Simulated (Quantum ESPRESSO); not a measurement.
# Band energies of KPO$_{2}$H$_{2}$

```
CELL_PARAMETERS angstrom
      3.70677    -3.72615     0.00000
      3.70677     3.72615     0.00000
     -3.10933     0.00000     6.59242
ATOMIC_POSITIONS crystal
  H  0.81093 0.93053 0.10084
  H  0.18907 0.06947 0.89916
  H  0.06947 0.18907 0.39916
  H  0.93053 0.81093 0.60084
  O  0.83272 0.40574 0.16002
  O  0.16728 0.59426 0.83998
  O  0.59426 0.16728 0.33998
  O  0.40574 0.83272 0.66002
  P  0.81780 0.18220 0.25000
  P  0.18220 0.81780 0.75000
  K  0.35698 0.64302 0.25000
  K  0.64302 0.35698 0.75000
```

PBEsol (pw.x of Quantum ESPRESSO, ONCV potentials, without SOC); path ΓYFLI,I1ZHF1,H1Y1XΓN,MΓ; energies in eV from the valence-band maximum.

| k (1/Å) | point | band 24 | band 25 | band 26 | band 27 | band 28 | band 29 | band 30 | band 31 |
|---|---|---|---|---|---|---|---|---|---|
| 0.00 | Γ | -0.99 | -0.90 | -0.75 | -0.42 | -0.09 | 5.33 | 6.62 | 6.87 |
| 0.22 |  | -0.95 | -0.85 | -0.77 | -0.49 | -0.10 | 5.40 | 6.61 | 6.64 |
| 0.43 |  | -0.89 | -0.81 | -0.76 | -0.55 | -0.12 | 5.47 | 6.10 | 6.42 |
| 0.65 |  | -0.89 | -0.82 | -0.71 | -0.48 | -0.10 | 5.36 | 5.70 | 6.13 |
| 0.86 | Y | -0.91 | -0.78 | -0.71 | -0.38 | -0.04 | 5.11 | 5.67 | 5.98 |
| 0.86 | F | -0.94 | -0.74 | -0.71 | -0.35 | -0.09 | 5.32 | 5.68 | 5.95 |
| 1.09 | L | -0.99 | -0.70 | -0.70 | -0.26 | -0.26 | 5.80 | 5.80 | 6.14 |
| 1.09 | I | -1.00 | -0.70 | -0.70 | -0.27 | -0.27 | 5.83 | 5.83 | 6.15 |
| 2.26 | I1 | -1.00 | -0.70 | -0.70 | -0.27 | -0.27 | 5.83 | 5.83 | 6.15 |
| 2.74 |  | -1.05 | -0.72 | -0.72 | -0.38 | -0.38 | 6.34 | 6.34 | 6.50 |
| 2.98 | Z | -1.05 | -0.73 | -0.73 | -0.40 | -0.40 | 6.48 | 6.48 | 6.65 |
| 3.21 |  | -0.97 | -0.85 | -0.69 | -0.49 | -0.26 | 5.91 | 6.22 | 6.79 |
| 3.69 | H | -0.90 | -0.82 | -0.72 | -0.38 | -0.02 | 5.04 | 5.71 | 6.01 |
| 3.69 | F1 | -0.94 | -0.74 | -0.71 | -0.35 | -0.09 | 5.32 | 5.68 | 5.95 |
| 4.83 | H1 | -0.90 | -0.82 | -0.72 | -0.38 | -0.02 | 5.04 | 5.71 | 6.01 |
| 4.83 | Y1 | -0.91 | -0.78 | -0.71 | -0.38 | -0.04 | 5.11 | 5.67 | 5.98 |
| 5.01 | X | -0.91 | -0.80 | -0.72 | -0.35 | 0.00 | 4.97 | 5.73 | 5.96 |
| 5.18 |  | -0.92 | -0.80 | -0.72 | -0.38 | -0.01 | 4.97 | 5.82 | 6.02 |
| 5.35 |  | -0.94 | -0.84 | -0.67 | -0.45 | -0.03 | 5.00 | 6.05 | 6.17 |
| 5.52 |  | -0.96 | -0.88 | -0.66 | -0.48 | -0.05 | 5.10 | 6.34 | 6.38 |
| 5.85 | Γ | -0.99 | -0.90 | -0.75 | -0.42 | -0.09 | 5.33 | 6.62 | 6.87 |
| 6.02 |  | -0.97 | -0.88 | -0.75 | -0.46 | -0.09 | 5.33 | 6.56 | 6.72 |
| 6.18 |  | -0.93 | -0.81 | -0.76 | -0.52 | -0.10 | 5.30 | 6.11 | 6.69 |
| 6.35 |  | -0.88 | -0.84 | -0.74 | -0.54 | -0.10 | 5.30 | 5.65 | 6.67 |
| 6.51 | N | -0.88 | -0.87 | -0.71 | -0.55 | -0.10 | 5.38 | 5.39 | 6.66 |
| 6.51 | M | -1.09 | -0.84 | -0.81 | -0.26 | -0.22 | 5.66 | 5.97 | 6.54 |
| 6.67 |  | -1.05 | -0.87 | -0.76 | -0.34 | -0.17 | 5.61 | 6.12 | 6.50 |
| 6.83 |  | -1.02 | -0.89 | -0.72 | -0.41 | -0.13 | 5.50 | 6.34 | 6.65 |
| 7.14 | Γ | -0.99 | -0.90 | -0.75 | -0.42 | -0.09 | 5.33 | 6.62 | 6.87 |

The PBEsol gap is direct, 4.97 eV at X.

Geometry of the Materials Project entry, not relaxed at this level.

The structure is a Materials Project entry; no match was found in the copy of COD used, and its stability was not checked.
